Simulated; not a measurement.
Polymorphs of ZrGe2, each relaxed with the unnamed program at the PBE level (PAW):

A: fluorite (Fm-3m), a = b = c = 6.4798 Å, α = β = γ = 90.00°

B: P6/mmm, a = 4.3832 Å, b = 4.3832 Å, c = 3.4874 Å, α = 90.00°, β = 90.00°, γ = 120.00°

C: MoSi2 or CaC2 type (I4/mmm), a = 3.4552 Å, b = 3.4552 Å, c = 9.2556 Å, α = 90.00°, β = 90.00°, γ = 90.00°

D: Cmcm, a = 3.846 Å, b = 15.131 Å, c = 3.809 Å, α = β = γ = 90.00°

E: P4/mmm, a = 4.790 Å, b = 4.790 Å, c = 2.982 Å, α = 90.00°, β = 90.00°, γ = 90.00°

Question: Put the candidates in order of energy per atom at 0 K, lowest first, for PBE.

Answer: D (+0 meV/atom), C (+267 meV/atom), E (+404 meV/atom), B (+489 meV/atom), A (+661 meV/atom)

Constructed cells (a structure type filled with these elements, in neither database checked): A; B; C; E. Standing as an ambient phase not checked: D. All cells were relaxed under the symmetry of their starts (and spin orders); stability against distortions was not tested throughout. Rows with no word on spin ran without spin polarisation. Scalar-relativistic: spin–orbit coupling is off unless named, which matters more the heavier the elements.

Energies hold the estimated change up to a 700 eV cutoff; steps of a few meV lie near the error of the meshes.

Potentials: the later of the program's two PAW sets.
